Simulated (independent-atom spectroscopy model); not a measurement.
**X-ray reflectivity of Be / MoS₂ / InP**

Simulated: specular X-ray reflectivity by Parratt recursion with Névot-Croce roughness and Henke factors; no beam divergence or background; θ is the grazing angle of incidence, not 2θ. Photon energy 8047.8 eV; layers from the top.

```csv
layer,density (g/cm³),thickness (nm),roughness of its top (nm)
Be,1.6,3.33,0.11
MoS₂,5.05,16.5,0.92
InP,4.81,substrate,0.57
```

| θ (°) | log₁₀ R |
| --- | --- |
| 0.1 | -0.01 |
| 0.15 | -0.02 |
| 0.2 | -0.03 |
| 0.25 | -0.05 |
| 0.3 | -0.17 |
| 0.35 | -0.85 |
| 0.4 | -1.64 |
| 0.45 | -1.87 |
| 0.5 | -2.18 |
| 0.55 | -2.74 |
| 0.6 | -3.34 |
| 0.65 | -3.48 |
| 0.7 | -3.55 |
| 0.75 | -3.70 |
| 0.8 | -3.90 |
| 0.85 | -4.18 |
| 0.9 | -4.18 |
| 0.95 | -3.91 |
| 1 | -3.81 |
| 1.05 | -3.92 |
| 1.1 | -4.12 |
| 1.15 | -4.18 |
| 1.2 | -4.10 |
| 1.25 | -4.12 |
| 1.3 | -4.30 |
| 1.35 | -4.52 |
| 1.4 | -4.56 |
| 1.45 | -4.54 |
| 1.5 | -4.66 |
| 1.55 | -4.91 |
| 1.6 | -5.09 |
| 1.65 | -5.05 |
| 1.7 | -5.09 |
| 1.75 | -5.29 |
| 1.8 | -5.49 |
| 1.85 | -5.45 |
| 1.9 | -5.40 |
| 1.95 | -5.50 |
| 2 | -5.65 |
| 2.05 | -5.65 |
| 2.1 | -5.58 |
| 2.15 | -5.61 |
| 2.2 | -5.72 |
| 2.25 | -5.78 |
| 2.3 | -5.74 |
| 2.35 | -5.74 |
| 2.4 | -5.82 |
| 2.45 | -5.91 |
| 2.5 | -5.91 |
| 2.55 | -5.91 |

The reflectivity stays below one half from 0.35° on. Away from its ends the grid shows 6 minima deeper than 0.02 in log₁₀ R, and log₁₀ R is -5.9 at 2.55°.
